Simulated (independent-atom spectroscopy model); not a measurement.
Simulated: specular X-ray reflectivity by Parratt recursion with Névot-Croce roughness and Henke factors; no beam divergence or background; θ is the grazing angle of incidence, not 2θ. Photon energy 8047.8 eV (λ = 1.5406 Å).

Q: A film of BN lies on MgO (density 3.58 g/cm³, roughness 0.36 nm). What thickness, density and surface roughness give this curve?

(θ (°), log₁₀ R): (0.100, 0.00), (0.150, 0.00), (0.200, 0.00), (0.250, -0.03), (0.300, -1.24), (0.350, -1.39), (0.400, -1.65), (0.450, -2.10), (0.500, -2.91), (0.550, -4.57), (0.600, -3.10), (0.650, -2.87), (0.700, -2.92), (0.750, -3.18), (0.800, -3.71), (0.850, -4.97), (0.900, -4.33), (0.950, -3.86), (1.000, -3.77), (1.050, -3.89), (1.100, -4.21), (1.150, -4.82), (1.200, -5.25), (1.250, -4.75), (1.300, -4.52), (1.350, -4.52), (1.400, -4.69), (1.450, -5.02), (1.500, -5.42), (1.550, -5.42), (1.600, -5.21), (1.650, -5.13), (1.700, -5.19), (1.750, -5.37), (1.800, -5.61), (1.850, -5.77), (1.900, -5.75), (1.950, -5.68), (2.000, -5.69), (2.050, -5.77)

A: The curve was made with thickness 13.2 nm, density 2.06 g/cm³ and roughness 0.82 nm. In a fit the fringe spacing fixes the thickness, the fringe contrast the density (the film is lighter than the substrate, whose critical angle can dominate), and the decay at high angle the roughness. Three successive clear minima on this grid, from 1.2° to 1.85°, give λ/(2Δsin θ) ≈ 14 nm without a refraction correction.
